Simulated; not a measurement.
A run. Input:

Input:
```yaml
crystal:
  lattice:
    - [4.6335982415, 0.0, 0.0]
    - [-2.3167991207, 4.012813788, 0.0]
    - [0.0, 0.0, 5.7040061352]
  atoms:
    - { symbol: In, position: [0.6666666667, 0.3333333333, 0.321836427] }
    - { symbol: In, position: [0.3333333333, 0.6666666667, 0.678163573] }
    - { symbol: Au, position: [0.6666666667, 0.3333333333, 0.8078073048] }
    - { symbol: Au, position: [0.3333333333, 0.6666666667, 0.1921926952] }
    - { symbol: Au, position: [0.0, 0.0, 0.0] }
kpoints:
  mp_grid: { grid: [10, 10, 7] }
  band_path:
    path:
      - [[0.0, 0.0, 0.0], [0.5, 0.0, 0.0], [0.3333333333, 0.3333333333, 0.0], [0.0, 0.0, 0.0], [0.0, 0.0, 0.5], [0.5, 0.0, 0.5], [0.3333333333, 0.3333333333, 0.5], [0.0, 0.0, 0.5]]  # Γ-M-K-Γ-A-L-H-A
      - [[0.5, 0.0, 0.5], [0.5, 0.0, 0.0]]  # L-M
      - [[0.3333333333, 0.3333333333, 0.5], [0.3333333333, 0.3333333333, 0.0]]  # H-K
    npoints: 12
hamiltonian:
  xc: r2scan
  pseudopotentials: { paw: { folder: ./paw }, kind: paw }
scf:
  n_extra_bands: 10
  convergence: { dr2_threshold: 0.0000000001 }
  occupations: { method: gaussian, width: 0.1 }
checkpoint: { write: metal.run }
output:
  forces: true
  stress: true
  eigenvalues: true
  cutoff_correction: 700 eV
  dos:
    e_range: [-15.0, 12.0]
    de: 0.05
    nscf_kmesh: { grid: [16, 16, 11] }
    projected: { site_lists: { cell: [Au, In] } }
```

Output (shortened):

```
Pseudopotential: In, paw, valence charge 13
Pseudopotential: Au, paw, valence charge 19
Functional definition: r2SCAN
Crystal: 5 atoms, lattice volume = 106.059 Å³
Basis set: ecut = 500 eV, 2751 PW (Γ), exchange–correlation on 144×144×180 points (64 copies of the dense FFT grid, shifted against one another)
Bands: 52, of which v1, the nominal top of the filled ones, is band 42 counted from 1 (41 counted from 0)
Symmetry: 12 space group operations
Space group: P-3m1 (ITA 164), of the structure as read, at distance tolerance 4.7e-5 Å
k-points: 80 of 700
SCF iter   1: F=—  HF=-50726.245878 eV  |F-HF|=—  |Δ(HF+E_count)|=         —  Δρ=1.18e-1  dr2=2.86e1  dr2_τ=7.81e-1  ethr=3.10e-3  ⟨swp⟩=7.4  Hψ=16103  notcnv=0  defer=38
preconditioner: auto → LDOS
SCF iter   2: F=—  HF=-50722.274946 eV  |F-HF|=—  |Δ(HF+E_count)|=    3.97e0  Δρ=8.11e-2  dr2=7.87e0  dr2_τ=1.76e0  ethr=3.10e-3  ⟨swp⟩=4.0  Hψ=10718  notcnv=0  defer=355
SCF iter   3: F=—  HF=-50720.298057 eV  |F-HF|=—  |Δ(HF+E_count)|=    1.98e0  Δρ=1.06e-2  dr2=1.64e-1  dr2_τ=3.36e-2  ethr=3.10e-3  ⟨swp⟩=3.0  Hψ=9047  notcnv=0  defer=363
SCF iter   4: F=—  HF=-50720.262224 eV  |F-HF|=—  |Δ(HF+E_count)|=   3.58e-2  Δρ=3.23e-3  dr2=1.32e-2  dr2_τ=3.76e-3  ethr=1.98e-4  ⟨swp⟩=3.0  Hψ=8339  notcnv=0  defer=367
SCF iter   5: F=—  HF=-50720.260141 eV  |F-HF|=—  |Δ(HF+E_count)|=   2.08e-3  Δρ=7.74e-4  dr2=4.73e-4  dr2_τ=4.72e-5  ethr=1.59e-5  ⟨swp⟩=2.0  Hψ=6348  notcnv=0  defer=367
SCF iter   6: F=—  HF=-50720.260531 eV  |F-HF|=—  |Δ(HF+E_count)|=   3.90e-4  Δρ=2.78e-4  dr2=1.08e-4  dr2_τ=1.16e-5  ethr=5.70e-7  ⟨swp⟩=2.0  Hψ=6367  notcnv=0  defer=367
SCF iter   7: F=—  HF=-50720.260545 eV  |F-HF|=—  |Δ(HF+E_count)|=   1.36e-5  Δρ=6.39e-5  dr2=4.17e-6  dr2_τ=1.67e-7  ethr=1.31e-7  ⟨swp⟩=2.0  Hψ=6140  notcnv=0  defer=367
SCF iter   8: F=—  HF=-50720.260554 eV  |F-HF|=—  |Δ(HF+E_count)|=   8.81e-6  Δρ=1.24e-5  dr2=1.44e-7  dr2_τ=1.30e-8  ethr=5.02e-9  ⟨swp⟩=2.0  Hψ=6384  notcnv=0  defer=367
SCF iter  11: F=-50720.260554 eV  HF=-50720.260554 eV  |F-HF|=5.82e-11  |Δ(HF+E_count)|=  9.17e-10  Δρ=2.03e-7  dr2=2.90e-11  dr2_τ=2.20e-12  ethr=1.00e-12  ⟨swp⟩=13.1  Hψ=21288  notcnv=0
SCF 1 converged in 11 iterations: F = -50720.260554 eV  dr2 = 2.90e-11
NSCF: frozen V_eff on 111 k-points
NSCF: frozen V_eff on 285 k-points
SCF converged after 11 iterations
Free energy (F): -50720.260554 eV
Harris-Foulkes:  -50720.260554 eV  (|F-HF|=5.82e-11)
Internal energy: -50720.253231 eV  (E = F + TS)
E sigma→0 (E₀):  -50720.256892 eV
Entropy (-TS):   -0.007323 eV (-1.465 meV/atom)
Estimated correction to a cutoff of 700 eV: -0.003881 eV
Fermi energy:    14.786425 eV
--- Per-component energies (eV) ---
  E_band       = -971.584275
  E_kinetic    = 2171.451575
  E_local      = -9014.186902  (includes V_loc(G=0)·N_el)
  E_nonlocal   = 949.954214
  E_hartree    = 3859.475118
  E_xc         = -880.944076
  E_vxc        = -1064.300181  (∫ρ·V_xc dr)
  E_paw        = -37736.978901  (= ΣΔE_a)
  E_vpaw       = -1807.682921  (= ΣTr[D̂ρ^β])
  E_aug_tail   = 0.000105  (compensation charges beyond the density's cutoff)
  E_vtau       = 74.229721  (kinetic-family band-sum trace: ∫τ·v_τ [+ j·A + Jᵃ·Aᵃ] dr)
  E_ewald      = -10070.426118
  E_core_change = 1.401755  (= ΣΔE_core)
  E_smearing   = -0.007323  (= −TS)
  E_closure    =  0.000000  (closes the sum)
  Σ components = -50720.260554   (vs F -50720.260554, Δ=0.00e0)
  [band-id]    e_kinetic+e_local+e_nonlocal+2·e_hartree+e_vxc+e_vpaw+e_augmentation_tail+e_vtau = -971.584154   (vs E_band -971.584275, Δ=1.22e-4)
--- Forces (eV/Å), atoms counted from 1 ---
  atom   1  In     0.00000000     0.00000000    -0.00076459
  atom   2  In     0.00000000     0.00000000     0.00076459
  atom   3  Au     0.00000000     0.00000000     0.00037334
  atom   4  Au     0.00000000     0.00000000    -0.00037334
  atom   5  Au     0.00000000     0.00000000     0.00000000
  max |Σ_I F_I| component: 3.82e-17 eV/Å
--- Stress (GPa, compression-positive) ---
       -0.001675       0.000000       0.000000
        0.000000      -0.001675       0.000000
        0.000000       0.000000      -0.004964
  P = ⅓ Tr σ = -0.0028 GPa (-0.028 kbar)
--- Band table (eV; the first three rows and the last of 80) ---
  k-point 0: bands = ["-93.6157", "-93.6153", "-92.9295", "-44.3905", "-44.3838", "-44.3579", "-44.3579", "-44.3569", "-44.3569", "-43.7239", "-43.7239", "-43.6515", "-0.6094", "-0.5803", "-0.5803", "-0.5219", "-0.5219", "-0.4644", "-0.4164", "-0.4164", …
  k-point 1: bands = ["-93.6157", "-93.6153", "-92.9295", "-44.3905", "-44.3839", "-44.3579", "-44.3579", "-44.3569", "-44.3569", "-43.7239", "-43.7239", "-43.6515", "-0.5998", "-0.5775", "-0.5775", "-0.5227", "-0.5227", "-0.4556", "-0.4146", "-0.4146", …
  k-point 2: bands = ["-93.6157", "-93.6153", "-92.9295", "-44.3905", "-44.3841", "-44.3579", "-44.3579", "-44.3569", "-44.3569", "-43.7239", "-43.7239", "-43.6515", "-0.5778", "-0.5710", "-0.5710", "-0.5248", "-0.5248", "-0.4359", "-0.4102", "-0.4102", …
  k-point 79: bands = ["-93.6155", "-93.6154", "-92.9296", "-44.3895", "-44.3884", "-44.3589", "-44.3585", "-44.3565", "-44.3542", "-43.7244", "-43.7237", "-43.6498", "-0.5491", "-0.5210", "-0.5145", "-0.4921", "-0.4693", "-0.4534", "-0.4499", "-0.4427", …
```

Cost: about 5 core-minutes (a rough figure) on shared cores.

The workflow started from a Materials Project entry (that database holds measured and hypothetical structures alike); the Crystallography Open Database copy checked does not list it. Whether it is the stable phase at ambient conditions was not checked. The r²SCAN relaxation kept the symmetry of its start; its stability against distortions is not shown here. Spin–orbit coupling is left out wherever it is not named.

Potentials: the earlier of the program's two PAW sets. The files were generated under PBE; for other functionals the program regenerates the frozen cores, and for LDA and PBEsol the local potential too.

The program is a plane-wave DFT code.
